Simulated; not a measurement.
A geometry of ScF₃ away from equilibrium: step 3 of the relaxation of a generated cell, ScF3 built in the AFLOW prototype AB3_hP8_194_c_bf (D0_18, as in Na3As). Level of theory: PBEsol (plane waves to 420 eV, PAW, scalar-relativistic). Γ-centred k-mesh 6×6×3 on the run's cell (coarser than for final values), Fermi–Dirac smearing 0.05 eV. The plane waves were selected for a different cell earlier on the path.

```xyz
8
Lattice="4.0266 0.0000 0.0000 -2.0133 3.4872 0.0000 0.0000 0.0000 7.0456" Properties=species:S:1:pos:R:3 pbc="T T T"
F      0.0000     0.0000     1.7614
F      0.0000     0.0000     5.2842
F      0.0000     2.3248     6.5310
F      2.0133     1.1624     3.0082
F      2.0133     1.1624     0.5146
F      0.0000     2.3248     4.0374
Sc     0.0000     2.3248     1.7614
Sc     2.0133     1.1624     5.2842
```

Q: What forces act on the atoms (eV/Å)?

A: 
```csv
atom,Fx,Fy,Fz
F1,0.00,0.00,0.00
F2,0.00,0.00,0.00
F3,0.00,0.00,0.56
F4,0.00,0.00,0.56
F5,0.00,0.00,-0.56
F6,0.00,0.00,-0.56
Sc7,0.00,0.00,0.00
Sc8,0.00,0.00,0.00
```

The path ends in P6₃/mmc (No. 194) (AFLOW prototype AB3_hP8_194_c_bf (D0_18, as in Na3As)). No spin polarisation in the result.

The run could not lose the symmetry of its start.

The first start was generated by placing the elements on the sites of a structure type. A measured structure of ScF3 has the same space group, P6₃/mmc (No. 194); the sites were not compared with it.
